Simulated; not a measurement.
**Data sheet: Li₃Bi (DFT)**

Li$_{3}$Bi:
```cif
data_Bi4Li12
_chemical_formula_sum 'Li12 Bi4'
_space_group_name_H-M_alt 'Fm-3m'
_space_group_IT_number 225
_space_group_name_Hall '-F 4 2 3'
_cell_length_a 6.70088
_cell_length_b 6.70088
_cell_length_c 6.70088
_cell_angle_alpha 90.000
_cell_angle_beta 90.000
_cell_angle_gamma 90.000
loop_
_atom_site_label
_atom_site_type_symbol
_atom_site_symmetry_multiplicity
_atom_site_Wyckoff_symbol
_atom_site_fract_x
_atom_site_fract_y
_atom_site_fract_z
_atom_site_occupancy
Li1 Li 8 c 0.25000 0.25000 0.25000 1
Li2 Li 4 b 0.50000 0.50000 0.50000 1
Bi1 Bi 4 a 0.00000 0.00000 0.00000 1
```
(The calculation used a cell of 4 atoms; values per cell refer to that cell.)

Space group Fm-3m (No. 225); conventional cell a = b = c = 6.701 Å, α = β = γ = 90.00°.

Method: plane-wave PAW r²SCAN. Geometry: relaxed at this level of theory. Other levels are named where they apply.

**Cell and energy**

```
Property                                                      Result
-----------------------------------------------------  -------------
Volume per atom                                             18.81 Å³
Density                                                   5.07 g/cm³
Formation energy from the elements (no fitted shifts)  -0.62 eV/atom
```

**Electronic structure**

```
Property                                                                                                                     Value
---------------------------------------------------------------------  -----------------------------------------------------------
Band gap                                                                                                        0.76 eV (indirect)
Valence-band maximum                                                                       on the K–Γ line, 81 % of the way from K
Conduction-band minimum                                                                                at X (3 equivalent valleys)
Smallest direct gap on the standard path                                                                                   1.57 eV
Electron effective mass                                                                     0.26, 0.26, 0.68 mₑ (principal values)
Electron effective mass with spin–orbit coupling                                            0.26, 0.26, 0.68 mₑ (principal values)
Hole effective mass                                                                          0.11, 0.34, 3.0 mₑ (principal values)
Hole effective mass with spin–orbit coupling, band 1 of 2 at the edge    0.23 along [100], 0.53 along [110], 0.77 along [111] (mₑ)
Hole effective mass with spin–orbit coupling, band 2 of 2 at the edge  0.10 along [100], 0.081 along [110], 0.077 along [111] (mₑ)
HSE06 gap on the r²SCAN cell                                                                                               0.80 eV
Gap with spin–orbit coupling                                                                                               0.20 eV
```

**Mechanics**

```
Item                                   Value
----------------------------------  --------
Bulk modulus (Birch–Murnaghan fit)  29.7 GPa
Pressure derivative B′                   3.9
```

**Charges**

```
Property                              Result
-------------  -----------------------------
Bader charges  Li +0.86 to +0.87, Bi -2.59 e
```

The first step of the workflow began from a Materials Project structure, measured or hypothetical; the Crystallography Open Database copy checked does not list it. With Li and Bi taken as one species the cell has the higher symmetry Im-3m, so it may be an ordered model of a mixed-site phase. Whether it is the stable phase at ambient conditions was not checked. The r²SCAN relaxation kept the symmetry of its start; its stability against distortions is not shown here. The references are the lowest solids computed at this level, not always the standard phases. Scalar-relativistic: spin–orbit coupling is off unless named, which matters more the heavier the elements.

Potentials: the later of the program's two PAW sets.
